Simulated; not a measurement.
# Property card for two-dimensional Zr$_{2}$H$_{2}$NO$_{2}$

Zr₂H₂NO₂:
```
CELL_PARAMETERS angstrom
      3.27988     0.00000     0.00000
     -1.63994     2.84046     0.00000
      0.00000     0.00000    40.00000
ATOMIC_POSITIONS crystal
  H  0.33333 0.66667 0.41307
  O  0.33333 0.66667 0.43721
  Zr 0.66667 0.33333 0.47041
  N  0.00000 0.00000 0.50000
  Zr 0.33333 0.66667 0.52959
  O  0.66667 0.33333 0.56279
  H  0.66667 0.33333 0.58693
```
The layer is periodic in x and y and isolated along z.

Method: plane-wave PAW r²SCAN+D4. Lattice and atoms are relaxed at this level; other levels are named.

**Structure**

```json
{
  "In-plane lattice": "a = 3.280 Å",
  "distance_between_the_outermost_nuclei": "6.95 Å"
}
```

**Electronic structure**

```json
{
 "electronic_character": "metallic",
 "work_function": "2.40 eV",
 "Gap with spin–orbit coupling": "none"
}
```

**Charges**

```json
{
 "bader_charges": "H +0.51, O -1.38, Zr +1.89, N -2.04 e"
}
```

Space group P-3m1 (M2XT2 MXene (fcc sites)-type). The layer was typed in or built on a layer type; whether it exists free-standing was not checked. The r²SCAN+D4 relaxation kept the symmetry of its start; its stability against distortions is not shown here. The workflow began spin-polarised and lost its moments. Scalar-relativistic: spin–orbit coupling is off unless named, which matters more the heavier the elements.

Potentials: the later of the program's two PAW sets.
